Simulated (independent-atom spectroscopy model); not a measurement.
## Angle-resolved photoemission from 0.64 nm VO₂ on InP

Calculated: angle-resolved photoelectron peak ratio of a uniform film on a substrate, with effective attenuation lengths from TPP-2M inelastic mean free paths (nominal band gaps) corrected for elastic scattering by the single-scattering albedo, Dirac-Hartree-Slater cross sections, magic-angle geometry in the dipole approximation. Angles are from the surface normal. Film VO₂ (4.42 g/cm³) on InP (4.81 g/cm³), photon energy 1486.7 eV, peaks V 2p3/2 (film) and In 3d5/2 (substrate).

Attenuation lengths: 1.72 nm for the film peak in the film, 1.83 nm for the substrate peak in the film and 1.98 nm in the substrate.

The ratio is R = R∞·[1 − exp(−d/(L_f cos θ))]/exp(−d/(L_s cos θ)), with L_f and L_s the first two lengths and R∞ = 0.6670 the ratio of the bulk signals, which holds the third.

```
emission angle (°)  film/substrate ratio
                 0                 0.293
                10                 0.299
                20                 0.316
                30                 0.348
                40                 0.405
                45                 0.447
                50                 0.504
                55                 0.585
```
